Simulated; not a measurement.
MnF₂:
```xyz
12
Lattice="4.9432 0.0000 0.0000 0.0000 5.8011 0.0000 0.0000 0.0000 5.3423" Properties=species:S:1:pos:R:3 pbc="T T T"
Mn     2.4716     4.8120     4.0067
Mn     2.4716     0.9891     1.3356
Mn     0.0000     3.8897     1.3356
Mn     0.0000     1.9115     4.0067
F      1.3424     5.1805     0.4248
F      3.6008     0.6206     4.9175
F      1.1292     3.5212     3.0959
F      3.8140     2.2799     2.2464
F      3.8140     3.5212     4.9175
F      1.1292     2.2799     0.4248
F      3.6008     5.1805     2.2464
F      1.3424     0.6206     3.0959
```
The run is spin-polarised; directions of the spins, atom by atom: ↑ ↑ ↓ ↓ 0 0 0 0 0 0 0 0.

Relaxed with r²SCAN. Special points in fractions of this cell's reciprocal vectors: Γ (0.000, 0.000, 0.000); Z (0.000, 0.500, 0.000); D (0.000, 0.500, 0.500); B (0.000, 0.000, 0.500); A (-0.500, 0.000, 0.500); E (-0.500, 0.500, 0.500); C2 (-0.500, 0.500, 0.000); Y2 (-0.500, 0.000, 0.000).

Q: List the band energies nearest the valence-band maximum at these points for the unnamed program at the r²SCAN level (PAW).

A: In eV from the valence-band maximum; about four levels below and three above (degenerate sets whole), none deeper than 8.9 eV; points with the same levels are listed once.

```json
[
 {"k": "Γ ↑", "below": "-0.50 -0.28 -0.18 -0.16", "above": "3.04 4.23 4.30"},
 {"k": "Z ↑", "below": "-0.47 -0.38 -0.13 -0.10", "above": "4.30 4.30 4.32"},
 {"k": "D ↑", "below": "-0.39 -0.39 -0.12 -0.12", "above": "4.19 4.19 4.38 4.38"},
 {"k": "B ↑", "below": "-0.50 -0.50 -0.03 -0.03", "above": "4.13 4.13 4.36 4.36"},
 {"k": "A ↑", "below": "-0.43 -0.43 -0.12 -0.12", "above": "4.19 4.19 4.38 4.38"},
 {"k": "E ↑", "below": "-0.54 -0.54 -0.09 -0.09", "above": "4.24 4.24 4.39 4.39"},
 {"k": "C2 ↑", "below": "-0.43 -0.41 -0.26 -0.08", "above": "4.30 4.31 4.36"},
 {"k": "Y2 ↑", "below": "-0.49 -0.28 -0.11 -0.05", "above": "4.27 4.31 4.32"}
]
```

Space group Pbcn. The first step of the workflow began from a Materials Project structure, measured or hypothetical; the Crystallography Open Database copy checked does not list it. COD files the formula under space group No. 136. Its standing as an ambient phase is unchecked. Symmetry was held in the r²SCAN relaxation, as lowered by the spin order; its stability against distortions is not shown here. Magnetic state: antiferromagnetic, chosen from 4 collinear starts compared on coarse meshes (ties went to the first, and starts can fall back to one state), not a proven ground state. Other orbital occupations within this spin state were not tried. No Hubbard U is applied. Point labels and valley counts follow the cell and symmetry of the run, lower than the named group.

Potentials: the earlier of the program's two PAW sets. The files were generated under PBE; for other functionals the program regenerates the frozen cores, and for LDA and PBEsol the local potential too.
